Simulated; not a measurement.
Formation energies at 0 K from DFT-PBEsol with PAW potentials, against the elements in the same set-up, with no fitted corrections:

```tsv
phase	ΔH_f (eV/atom)
ZrCu5, F-43m (Zr on 4a, Cu on 4d, Cu on 16e)	-0.138
ZrCu, Cm (Pearson symbol mS16)	-0.145
```

Problem. Is Zr2Cu, C2/m (Zr on 4i, Zr on 4i, Cu on 4i) stable against these phases and the elements? Estimate its formation energy too.

Solution. Its ΔH_f is -0.084 eV/atom. The lowest competing mixture is 0.67 ZrCu + 0.33 Zr (fractions of atoms) at -0.097 eV/atom, so it lies 13 meV/atom above it and would decompose. This holds for the monoclinic cell only: the well-known tetragonal Zr2Cu (I4/mmm) is not in the table. The full set behind this holds at least three quarters of the ordered compounds of these elements in the selection from the Crystallography Open Database that was checked; others could change the result.

Standing as an ambient phase not checked: Zr2Cu, C2/m (Zr on 4i, Zr on 4i, Cu on 4i); ZrCu5, F-43m (Zr on 4a, Cu on 4d, Cu on 16e); ZrCu, Cm (Pearson symbol mS16). Dynamically unstable at this level (an imaginary phonon at Γ), so a distortion would lower its energy further: ZrCu, Cm (Pearson symbol mS16). All cells were relaxed under the symmetry of their starts (and spin orders); stability against distortions was not tested throughout. Rows with no word on spin ran without spin polarisation. Scalar-relativistic: spin–orbit coupling is off unless named, which matters more the heavier the elements.

Potentials: the later of the program's two PAW sets.

Formation energies count from the lowest solids of the elements computed at the same level, not from gases. For Zr that is the ω phase (P6/mmm), not the hcp phase found at ambient conditions; for Cu it is fcc.
